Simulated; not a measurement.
Li:
```cif
data_Li4
_chemical_formula_sum 'Li4'
_space_group_name_H-M_alt 'P 1'
_space_group_IT_number 1
_cell_length_a 3.05330
_cell_length_b 3.05330
_cell_length_c 10.01508
_cell_angle_alpha 90.000
_cell_angle_beta 90.000
_cell_angle_gamma 120.000
loop_
_space_group_symop_operation_xyz
  'x, y, z'
loop_
_atom_site_label
_atom_site_type_symbol
_atom_site_fract_x
_atom_site_fract_y
_atom_site_fract_z
_atom_site_occupancy
Li1 Li 0.00000 0.00000 0.00000 1
Li2 Li 0.00000 0.00000 0.50000 1
Li3 Li 0.33333 0.66667 0.25000 1
Li4 Li 0.66667 0.33333 0.75000 1
```

Relaxed with PBE.

Q: Decompose the optical modes at the zone centre into irreducible representations, and say which are infrared and Raman allowed.

A: Point group 6/mmm: Γ_opt = A2u + B1g + B2u + E1u + E2g + E2u. Infrared: A2u, E1u. Raman: E2g.

Q: Assign frequencies (DFPT, PBE (plane waves, PAW)).

A: E2g 85, E2u 88, E1u 121, B1g 230, B2u 230, A2u 316 cm⁻¹.

Subscripts of B labels follow the axes of the standard setting.

Space group P6_3/mmc (dhcp (α-La type)). The cell is a constructed one: a structure type filled with these elements; the Crystallography Open Database files this formula in space group No. 194, but the cells were not matched. It is not the phase usual at ambient conditions (space group No. 229). Symmetry was held in the PBE relaxation; of distortions, only those at the zone centre were tested. As this level gives no gap, phonon frequencies hold no LO–TO term and depend on the k-mesh and smearing (Fermi–Dirac, 0.1 eV here).

Potentials: the later of the program's two PAW sets.
